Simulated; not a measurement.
Theory: DFT PBE, scalar-relativistic, plane waves, PAW. All cells share a 420 eV cutoff and Γ-centred k meshes spaced about 0.3 Å⁻¹ or finer (0.25 for metals, 2π included). Collinear spin in cells that started with moments and kept them past the coarse steps, no spin elsewhere.

These are static total energies at zero pressure. All come from trial cells, and lower structures may exist.

Problem. Order these relaxed structures of LuTiO3 by energy, lowest first, with the energy over the lowest of them.
A.

Space group R3c:H (No. 161). a = 5.419 Å, b = 5.419 Å, c = 14.179 Å, α = 90.00°, β = 90.00°, γ = 120.00°
```json
{"atom": "Lu", "site": "6a", "symmetry": "3.", "x": "0.0000", "y": "0.0000", "z": "0.2821"}
{"atom": "Ti", "site": "6a", "symmetry": "3.", "x": "0.3333", "y": "0.6667", "z": "0.1621"}
{"atom": "O", "site": "18b", "symmetry": "1", "x": "0.3933", "y": "0.3762", "z": "0.2318"}
```

B.

Space group P6_3/mmc (No. 194). a = 3.445 Å, b = 3.445 Å, c = 12.216 Å, α = 90.00°, β = 90.00°, γ = 120.00°
| atom | site | symmetry | x | y | z |
| --- | --- | --- | --- | --- | --- |
| Lu | 2a | -3m. | 0.0000 | 0.0000 | 0.5000 |
| Ti | 2c | -6m2 | 0.3333 | 0.6667 | 0.2500 |
| O | 4f | 3m. | 0.3333 | 0.6667 | 0.0851 |
| O | 2b | -6m2 | 0.0000 | 0.0000 | 0.2500 |

C.

Space group Imma (No. 74). a = 5.541 Å, b = 7.808 Å, c = 5.400 Å, α = 90.00°, β = 90.00°, γ = 90.00°
```tsv
atom	site	symmetry	x	y	z
Lu	4e	mm2	0.5000	0.7500	0.9625
Ti	4a	2/m..	0.0000	0.0000	0.0000
O	8g	.2.	0.2500	0.9275	0.7500
O	4e	mm2	0.5000	0.7500	0.3666
```

D.

Space group Cmcm (No. 63). a = 3.055 Å, b = 9.964 Å, c = 7.208 Å, α = 90.00°, β = 90.00°, γ = 90.00°
```csv
atom,site,symmetry,x,y,z
Lu,4c,m2m,0.5000,0.2497,0.7500
Ti,4a,2/m..,0.0000,0.0000,0.5000
O,4c,m2m,0.0000,0.0856,0.7500
O,8f,m..,0.5000,0.1370,0.4380
```

Solution. B (0 meV/atom), D (13 meV/atom), A (30 meV/atom), C (86 meV/atom). Forms: B P6_3/mmc, no spin; D Cmcm, moments up to 0.3 μB; A Lu and Ti ordered on corundum sites, R3c, moments up to 0.6 μB; C Imma, moments up to 0.6 μB. Counting O atoms around Lu and Ti (those within 1.25 times the shortest such distance or 1.15 times the sum of covalent radii, 1.27 where that leaves under three): B has Lu 6, Ti 5; D has Lu 8, Ti 6; A has Lu 6, Ti 6; C has Lu 5, Ti 6.

For metals, differences of a few meV/atom aren't resolved. In such compounds of Ti a zero gap at this level may well be an artefact, since no Hubbard U is applied. The magnetic state reached may not be the lowest. With atoms moved at random, P6_3/mmc came back. Without a clear test, and held by symmetry: Cmcm, R3c and Imma. Some candidate types were left out of the draw beforehand, so a known form may be missing.

Cost: 8 of the runs behind this (PBE cell relaxation; inputs of 10 atoms) took 50 s to 8.4 min of wall time each (median 2.1 min), on one thread of Intel Xeon 6975P-C (Granite Rapids). Launch command: `dft run input.yaml --threads 1 --pin off --max-ram 2560MiB --backend cpu --events-out ev --progress --plain --runs-dir out`. The hosts were shared, and the program was a development build.
